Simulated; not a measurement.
**How far is this CoMo from the hull?**

Computed with an electronic-structure code, DFT PBE, scalar-relativistic, plane waves, PAW. Settings: cutoff 420 eV, Γ-centred meshes spaced at most about 0.3 Å⁻¹, and about 0.25 Å⁻¹ or finer for metals (2π included), Gaussian smearing. Spin is collinear in cells that carry moments; the others ran without spin or lost their moments.

Energies over the elements count from the elements' standard structures at the same level, with no fitted energy shifts.

These are static total energies at zero pressure. The magnetic state reached may not be the lowest.

The competitors are the elements and 5 reference phases of this chemical system (from databases or known types: Co2Mo3, Co3Mo, Co7Mo6, CoMo, CoMo3), relaxed at the same level; other known phases may be missing.

The candidate was reached from: LiZn type (Fd-3m).

```yaml
crystal:
  lattice:
    - [0.00000, 2.97695, 2.97695]
    - [2.97695, 0.00000, 2.97695]
    - [2.97695, 2.97695, 0.00000]
  atoms:
    - { symbol: Co, position: [0.00000, 0.00000, 0.00000] }
    - { symbol: Co, position: [0.25000, 0.25000, 0.25000] }
    - { symbol: Mo, position: [0.50000, 0.50000, 0.50000] }
    - { symbol: Mo, position: [0.75000, 0.75000, 0.75000] }
```

The lowest competing mixture at this composition:

```csv
phase,space group,source,share of atoms,ΔE_f (eV/atom)
Mo,-,element,0.3333,0.000
Co3Mo,P6_3/mmc (No. 194),Materials Project,0.6667,-0.061
```

Problem. What are the hull's energy here, the candidate's formation energy and its margin?

Solution. The hull lies at -0.041 eV/atom, the weighted sum of the last column. The candidate has 0.246 eV/atom, which is 0.29 eV/atom above it. The candidate matches no cell in the subsets of the Crystallography Open Database and the Materials Project at hand. The margin is far too high for a likely synthesis. It has the NaTl (B32) type.
